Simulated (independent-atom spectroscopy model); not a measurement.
Calculated: angle-resolved photoelectron peak ratio of a uniform film on a substrate, with effective attenuation lengths from TPP-2M inelastic mean free paths (nominal band gaps) corrected for elastic scattering by the single-scattering albedo, Dirac-Hartree-Slater cross sections, magic-angle geometry in the dipole approximation. Angles are from the surface normal. Film Co (8.38 g/cm³) on GaN (6.15 g/cm³), photon energy 1486.7 eV, peaks Co 2p3/2 (film) and Ga 2p3/2 (substrate).

Attenuation lengths: 0.930 nm for the film peak in the film, 0.560 nm for the substrate peak in the film and 0.707 nm in the substrate.

Q: The model is R = R∞·[1 − exp(−d/(L_f cos θ))]/exp(−d/(L_s cos θ)), with L_f and L_s the lengths of the film and substrate peaks in the film, and R∞ = 1.464 the ratio of the two bulk signals. How thick is the film?

| emission angle (°) | film/substrate ratio |
| --- | --- |
| 0 | 1.09 |
| 10 | 1.11 |
| 20 | 1.20 |
| 30 | 1.36 |
| 40 | 1.67 |
| 45 | 1.91 |
| 50 | 2.27 |
| 55 | 2.82 |

A: d = 0.41 nm. At normal emission 1 − exp(−d/L_f) = 0.357 and exp(−d/L_s) = 0.481, which gives R ≈ 1.09.
